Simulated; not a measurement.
**WC-type ThB**

Computed with an electronic-structure code (plane waves, PAW, 500 eV cutoff): r²SCAN, scalar-relativistic, no spin polarisation, 10×10×10 k-mesh, Gaussian smearing of 0.05 eV. The datasets are the program's generated set soft_2.

```
CELL_PARAMETERS angstrom
3.86127 0.00000 0.00000
-1.93063 3.34395 0.00000
0.00000 0.00000 3.21109
ATOMIC_POSITIONS crystal
Th 0.00000 0.00000 0.00000
B 0.66667 0.33333 0.50000
```

The structure was built from a prototype; whether the compound forms in it isn't claimed.

The cell is relaxed to zero pressure at this level.

The cell has space group P-6m2 (read at 0.01 Å). In it the stress is 0.00, 0.00, 0.14, 0.00, 0.00, 0.00 GPa, so the shape isn't fully relaxed, and the largest force component 0.000 eV/Å. Each change below starts from this cell, without further relaxation. Stress is in GPa, positive in compression, in the order xx, yy, zz, yz, xz, xy; energies are counted from the cell above and are free energies with the smearing's entropy, which match forces and stress in a metal.

Question: A single strain component, atoms carried along, gave the stress -0.05, 0.05, 0.25, 0.00, 0.00, -0.55. Which component, and about how large?

Answer: An engineering strain of 2 % in xy; the energy changes by 1.4 meV per cell.

Question: All atoms and the cell are disturbed at random:
```xyz
2
Lattice="3.9143 0.0138 -0.0032 -1.9452 3.3810 -0.0077 -0.0027 -0.0090 3.2183" Properties=species:S:1:pos:R:3 pbc="T T T"
Th   -0.0971   -0.0856    0.1706
B     2.0569    1.2173    1.4338
```
Give the energy change, the stress and the forces.

Answer: 210.2 meV per cell; stress -2.02, 1.25, 5.90, -2.06, -1.88, -2.44 GPa.
```
atom  Fx (eV/Å)      Fy      Fz
 Th1      0.555   0.593  -1.065
  B2     -0.555  -0.593   1.065
```

1 move too small to change the energy by 0.15 meV is left out.

Spin–orbit coupling, which matters for such heavy elements, is left out. The cell is a metal with an odd number of electrons, and spin polarisation wasn't tried.

Timing: 3 timed runs behind this (r2SCAN single point; inputs of 2 atoms) took 20 to 32 s of wall time each, on 2 threads of Arm Neoverse V1. Launch command: `dft run input.yaml --threads 2 --pin off --max-ram 3072MiB --backend cpu --events-out ev --progress --plain --runs-dir out`. The hosts were shared, so the times are rough. The program was a development build.
